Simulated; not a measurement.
HfO2:
```cif
data_Hf4O8
_chemical_formula_sum 'Hf4 O8'
_space_group_name_H-M_alt 'Pnma'
_space_group_IT_number 62
_space_group_name_Hall '-P 2ac 2n'
_cell_length_a 5.48560
_cell_length_b 3.25586
_cell_length_c 6.39694
_cell_angle_alpha 90.000
_cell_angle_beta 90.000
_cell_angle_gamma 90.000
loop_
_space_group_symop_operation_xyz
  'x, y, z'
  '-x, -y, -z'
  '-x+1/2, -y, z+1/2'
  'x+1/2, y, -z+1/2'
  'x+1/2, -y+1/2, -z+1/2'
  '-x+1/2, y+1/2, z+1/2'
  '-x, y+1/2, -z'
  'x, -y+1/2, z'
loop_
_atom_site_label
_atom_site_type_symbol
_atom_site_symmetry_multiplicity
_atom_site_Wyckoff_symbol
_atom_site_fract_x
_atom_site_fract_y
_atom_site_fract_z
_atom_site_occupancy
Hf1 Hf 4 c 0.25433 0.25000 0.38669 1
O1 O 4 c 0.02504 0.25000 0.66146 1
O2 O 4 c 0.14070 0.25000 0.07344 1
```

Relaxed with LDA.

Decompose the optical modes at the zone centre into irreducible representations, and say which are infrared and Raman allowed.

Point group mmm: Γ_opt = 6Ag + 3Au + 3B1g + 5B1u + 6B2g + 2B2u + 3B3g + 5B3u. Infrared: B1u, B2u, B3u. Raman: Ag, B1g, B2g, B3g.

Assign frequencies (DFPT, the unnamed program at the LDA level (PAW); without the LO–TO term).

Au 88, B3g 113, Ag 122, B1g 129, B1u 140, B3u 178, Ag 179, B2g 218, B2g 257, B1u 279, B2u 285, B3u 320, Au 321, Ag 370, B2g 387, B1g 389, B3u 390, B3g 423, B1u 423, Ag 456, Au 494, B3u 529, B2u 555, B2g 557, B2g 573, Ag 582, B1g 616, B3g 621, B1u 623, Ag 639, B1u 649, B2g 677, B3u 707 cm⁻¹.

Subscripts of B labels follow the axes of the standard setting.

The first step of the workflow began from a Materials Project structure, measured or hypothetical; the Crystallography Open Database copy checked does not list it. It is not the phase usual at ambient conditions (space group No. 14, 29). Symmetry was held in the LDA relaxation; of distortions, only those at the zone centre were tested. The run is not spin-polarised. Spin–orbit coupling is left out wherever it is not named.

Potentials: the later of the program's two PAW sets.
